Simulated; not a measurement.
AlN (rock salt, Fm-3m), a = 4.071 Å, b = 4.071 Å, c = 4.071 Å, α = 90.00°, β = 90.00°, γ = 90.00°; the cell used has 2 atoms.

Relaxed with plane-wave PAW PBE. Indices refer to the conventional cell of Fm-3m, a = b = c = 4.0706 Å, α = β = γ = 90.00°.

Q: Simulate the powder diffraction pattern (neutron, λ = 1.5401 Å; lines above 1 %) up to 2θ = 90°.

A: Simulated powder pattern, neutron, λ = 1.5401 Å (kinematic, ideal powder, no thermal factors, coherent scattering alone; the 30 strongest lines at most, above 1 %, up to 2θ = 90°):

```csv
2θ (°),d (Å),I/Imax (%),hkl
38.25,2.350,34,(111)
44.46,2.035,91,(200)
64.70,1.439,100,(220)
77.72,1.227,34,(311)
81.89,1.175,50,(222)
```

This is a known high-pressure phase of the composition, computed here at zero pressure and temperature. Symmetry was held in the PBE relaxation; phonons on a q-mesh show no instability.

Potentials: the later of the program's two PAW sets.
